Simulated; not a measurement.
## BaMnGe: field gradients at two levels of theory

Cell: a COD entry, ions relaxed with PBE at fixed cell.

```
CELL_PARAMETERS angstrom
4.50000 0.00000 0.00000
0.00000 4.50000 0.00000
0.00000 0.00000 7.92000
ATOMIC_POSITIONS crystal
Ba 0.50000 0.00000 0.67806
Ba 0.00000 0.50000 0.32194
Mn 0.00000 0.00000 0.00000
Mn 0.50000 0.50000 0.00000
Ge 0.50000 0.00000 0.16028
Ge 0.00000 0.50000 0.83972
```

Sites (sets of like atoms) are named by element and the number of their first atom in this list.

First run. Method: Kohn–Sham DFT, PBE, plane waves and PAW, scalar-relativistic, collinear spin, 420 eV cutoff, Γ-centred 7×7×4 k-points, Fermi–Dirac smearing 0.05 eV. Start moments as typed (μB): 0 0 5 -5 0 0 by atom.

| site | atom | V_zz (10²¹ V/m²) | η | m (μB) |
| --- | --- | --- | --- | --- |
| Ba | 1 | 2.08 | 0.00 | 0.00 |
| Mn | 3 | 2.29 | 0.00 | 3.45 |
| Ge | 5 | 4.11 | 0.00 | 0.00 |

Second run. The same atoms and settings, except that the functional is r2SCAN and the cutoff is 500 eV.

Task: Given the first result, estimate the second.

Result: 

```tsv
site	atom	V_zz	η	change of V_zz	m (μB)
Ba	1	3.55	0.00	+1.47	0.00
Mn	3	2.41	0.00	+0.12	3.89
Ge	5	4.33	0.00	+0.22	0.00
```

The largest change of V_zz is on Ba, from 2.08 to 3.55. In per cent, |V_zz| changes by +70 on Ba, +5 on Mn, +5 on Ge (all sites that start above 2). The absolute magnetisation of the cell goes from 8.0 to 9.1 μB.

The run finds no gap above 0.1 eV (a metal, or nearly one), so the gradients can move by 10 % or more with the k-mesh. Without spin–orbit coupling (the program notes it for Ba) the gradients can shift by some per cent, and by up to a factor of two, as the program warns. Semilocal functionals make gaps too small and can close them, so the real compound need not be a metal. The magnetic order is the one that the run reached from its start moments, not necessarily the measured one.
For the first run: The largest force is 0.4 eV/Å, so the atoms aren't at the calculated equilibrium and relaxing them would move these values.
For the second run: The largest force is 0.9 eV/Å, so the atoms aren't at the calculated equilibrium and relaxing them would move these values. The program didn't check the stability of this electronic state in full, so a lower one may lie near.

Run times: of two timed runs behind this (inputs of 6 atoms), the shorter took 2.1 min of wall time and the longer 4.5 min, on one thread of Arm Neoverse V1. Launch command: `dft run input.yaml --threads 1 --pin off --max-ram 3072MiB --backend cpu --events-out ev --progress --plain --runs-dir out`. The hosts were shared, and the program was a development build.
